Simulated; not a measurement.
Zn$_{4}$TeS$_{3}$ in space group P-4m2 (No. 115; Pearson symbol tP8) under volume change, the unnamed program at the PBE level (PAW), shape and atoms relaxed at each volume.

| V (Å³/atom) | E − E(relaxed) (meV/atom) | P (GPa) | gap on the k-mesh (eV) |
|---|---|---|---|
| 20.294 | 40.8 | 7.09 | 1.32 |
| 20.963 | 17.1 | 4.33 | 1.21 |
| 21.632 | ___ | ___ | ___ |
| 22.301 | 0.0 | 0.00 | 1.00 |
| 22.970 | 3.6 | -1.68 | 0.90 |
| 23.639 | 13.7 | -3.11 | 0.81 |
| 24.308 | ___ | ___ | ___ |

### Question
What belongs in the gaps?

### Answer

- 24.308, E − E(relaxed) (meV/atom): 29.3
- 24.308, P (GPa): -4.32
- 24.308, gap on the k-mesh (eV): 0.72
- 21.632, E − E(relaxed) (meV/atom): 4.0
- 21.632, P (GPa): 1.99
- 21.632, gap on the k-mesh (eV): 1.10

### Question
What does a third-order Birch–Murnaghan fit give for V₀, B₀ and B′?

### Answer
V₀ = 22.30 Å³/atom, B₀ = 60.8 GPa, B′ = 4.5.

### Question
How does the gap respond to pressure near equilibrium?

### Answer
dE_g/d ln V ≈ -3.3 eV, so dE_g/dP = −(dE_g/d ln V)/B₀ ≈ 54 meV/GPa (for the gap sampled on this mesh).

The start of the workflow was typed in or built on a structure type; neither database checked (COD, Materials Project) lists it. Whether it is the stable phase at ambient conditions was not checked. The PBE relaxation kept the symmetry of its start; whether a distortion lowers the energy is not shown. Spin–orbit coupling is left out wherever it is not named.

Potentials: the earlier of the program's two PAW sets.
